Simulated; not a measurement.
N:
```yaml
crystal:
  lattice:
    - [4.09390, 0.00000, 0.00000]
    - [0.00000, 4.09390, 0.00000]
    - [0.00000, 0.00000, 5.33223]
  atoms:
    - { symbol: N, position: [0.09514, 0.09514, 0.00000] }
    - { symbol: N, position: [0.59514, 0.40486, 0.50000] }
    - { symbol: N, position: [0.40486, 0.59514, 0.50000] }
    - { symbol: N, position: [0.90486, 0.90486, 0.00000] }
```

Relaxed with PBE+D3(BJ). Special points in fractions of this cell's reciprocal vectors: Γ (0.000, 0.000, 0.000); X (0.000, 0.500, 0.000); M (0.500, 0.500, 0.000); Z (0.000, 0.000, 0.500); R (0.000, 0.500, 0.500); A (0.500, 0.500, 0.500).

### Question
List the band energies nearest the valence-band maximum at these points for PBE+D3(BJ) in a plane-wave PAW code.

### Answer
In eV from the valence-band maximum; about four levels below and three above (degenerate sets whole), none deeper than 8.9 eV; points with the same levels are listed once.

```
k                          below                above
-  -----------------------------  -------------------
Γ  -1.39 -1.39 -1.30 -0.98 -0.19  6.98 7.87 8.22 8.22
X        -1.59 -1.59 -0.22 -0.22  8.01 8.01 8.02 8.02
M        -1.54 -1.54 -0.03 -0.03  7.79 7.79 8.77 8.77
Z        -1.41 -1.41 -0.42 -0.42  7.40 7.40 8.21 8.21
R        -1.39 -1.39 -0.28 -0.28  7.65 7.65 8.32 8.32
A          -1.58 -1.58 0.00 0.00  7.82 7.82 8.77 8.77
```

Space group P4_2/mnm. The start of the workflow was typed in or built on a structure type; the Crystallography Open Database copy checked does not list it. It is not the usual solid phase (space group No. 205). Symmetry was held in the PBE+D3(BJ) relaxation; its stability against distortions is not shown here. The substance is a gas or liquid at ambient conditions.

Potentials: the later of the program's two PAW sets.
